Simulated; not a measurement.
Monolayer FGe (capped honeycomb (chair)-type, P-3m1 in the vacuum cell, 4 atoms) under equal strain ε along x and y, atoms relaxed, the unnamed program at the PBE level (PAW). Strained cells stay single cells of the same symmetry, so the chair's own buckling height can relax but rippling over several cells is not allowed; words on stability below refer to the unstrained layer.

```
ε (%)  tension xx (N/m)
-----  ----------------
-4                -1.86
-2                    ?
0                  0.01
2                  0.67
4                  1.18
```

Question: Fit the shown tensions and predict the withheld one.

Answer: A parabola gives σ = 0.00 + 38.0ε + (-216)ε² N/m, whose slope estimates C11 + C12. At ε = -0.02 that is -0.85 N/m. The run itself gave -0.80 N/m.

The layer was typed in or built on a layer type; whether it exists free-standing was not checked. Symmetry was held in the PBE relaxation; whether a distortion lowers the energy is not shown.

Potentials: the later of the program's two PAW sets.
